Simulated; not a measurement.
The cell whose phonons are given is a generated cell of P: the first start was made by placing the elements on the sites of a structure type, and the end was not matched to a known phase here, so it may be hypothetical. Known forms of P include space group No. 64.

Phonons of a relaxed structure of P by density-functional perturbation theory (low response-accuracy setting, no LO–TO term) at Γ and zone-boundary points with q components 0 or ½ of the primitive reciprocal vectors. Method: r2SCAN (plane waves to 500 eV, PAW, scalar-relativistic). Γ-centred k-mesh 20×20×20, Fermi–Dirac smearing 0.05 eV. The values are rounded to 5 cm⁻¹; in metals and narrow-gap cells they move by 10 % and more with mesh and smearing.

```
CELL_PARAMETERS angstrom
     -1.74064     1.74064     2.47387
      1.74064    -1.74064     2.47387
      1.74064     1.74064    -2.47387
ATOMIC_POSITIONS crystal
  P  0.72762 0.72762 0.00000
  P  0.27238 0.27238 0.00000
```

Space group I4/mmm (No. 139).

| q | wavenumbers (cm⁻¹; i marks imaginary) |
|---|---|
| Γ | 245i (×2), 0 (×3), 325 |
| N (½, 0, 0) | 215, 235, 275, 305, 310, 425 |
| X (½, ½, 0) | 80, 195, 210, 230, 250, 335 |
| M (½, ½, ½) | 150 (×2), 175 (×2), 285, 350 |

It is dynamically unstable: imaginary modes at Γ (245i cm⁻¹).

Following the mode at Γ (one member of a degenerate set): The pattern moves P by 1.00 (largest amplitude of each element, relative to the largest of all) and lowers the symmetry to C2/m (No. 12) in a cell of 2 atoms. On relaxation it does not go back: it reaches R-3m (No. 166), AFLOW prototype A_hR2_166_c (A7, as in As), 0.05 eV/atom below the parent; volume +7.2 %.

```cif
data_P6
_chemical_formula_sum 'P6'
_space_group_name_H-M_alt 'R-3m :H'
_space_group_IT_number 166
_space_group_name_Hall '-R 3 2"'
_cell_length_a 3.46590
_cell_length_b 3.46590
_cell_length_c 9.27034
_cell_angle_alpha 90.000
_cell_angle_beta 90.000
_cell_angle_gamma 120.000
loop_
_atom_site_label
_atom_site_type_symbol
_atom_site_symmetry_multiplicity
_atom_site_Wyckoff_symbol
_atom_site_fract_x
_atom_site_fract_y
_atom_site_fract_z
_atom_site_occupancy
P1 P 6 c 0.00000 0.00000 0.22802 1
```
(The calculation used a cell of 2 atoms; values per cell refer to that cell.)

No spin polarisation in the result.
